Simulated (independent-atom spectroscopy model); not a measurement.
Model calculation of the refractive index n = 1 − δ + i β from Henke atomic scattering factors, independent atoms; the tables cover 30 eV to 30 keV.

The intended calculation: BIr, density 15.561 g/cm³, photon energy 1486.7 eV.

Problem. The run returned δ = 7.946e-01 and β = 2.011e-01. What was wrong with the input?

Solution. The density was typed in kg/m³, 1000 times too large, and δ and β scale with it. The sound input gives δ = 7.946e-04 and β = 2.011e-04. The typed input was:

```yaml
formula: BIr
density: 15561   # g/cm3
photon_energy: 1486.7   # eV
```
